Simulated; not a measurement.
The elements of this relaxed trial crystal are hidden behind letters.

```
lattice vectors (Å)
  -2.3516    2.3516    4.4431
   2.3516   -2.3516    4.4431
   2.3516    2.3516   -4.4431
fractional positions
X 0.7500 0.2500 0.5000
X 0.2500 0.7500 0.5000
X 0.5000 0.5000 0.0000
Z 0.0000 0.0000 0.0000
```

All numbers below come from DFT PBE, scalar-relativistic, plane waves, PAW. The final run on the 4-atom cell used 420 eV, a Γ-centred 14×14×14 mesh, 0.10 eV smearing and no spin polarisation.

```
Space group                                 : I4/mmm (No. 139)
Conventional cell                           : a = 4.703 Å, c = 8.886 Å
Volume per atom                             : 24.57 Å³
Density                                     : 6.34 g/cm³
Energy over the elements                    : +0.20 eV/atom
Gap on the 14×14×14 mesh of the 4-atom cell : 0 eV (a metal)
```

Energies are uncorrected and count from the elements' standard states at the same level.

Task: X is a p-block element of period 5 and Z is a p-block element of period 3. Which elements are they?

Result: X = In, Z = P, so the formula is In3P, here in the TiAl3 (D0_22) type. Density times volume gives a mean mass of 6.34 × 24.57/1.6605 = 93.8 u per atom, and this set has 93.9 u. Among the elements that the hints allow, noble gases aside, only these give it. In on a site of symmetry -4m2 is surrounded by 4 P at 3.24 Å and 8 In at 3.24–3.33 Å; around In on a site of symmetry 4/mmm lie 8 In at 3.24 Å and 4 P at 3.33 Å; P is surrounded by 12 In at 3.24–3.33 Å.

Symmetry constrained the relaxation, so the result can be a saddle point.

Wall time of the runs with 4 atoms in the input, where recorded: PBE single point, 2.2 s; PBE cell relaxation, 1.9 min. They ran on one thread of AMD EPYC 9R14 (Zen 4). Launch command: `dft run input.yaml --threads 1 --pin off --max-ram 2560MiB --backend cpu --events-out ev --progress --plain --runs-dir out`. The times give a sense of scale, and aren't a controlled comparison. The hosts were shared, and the program was a development build.
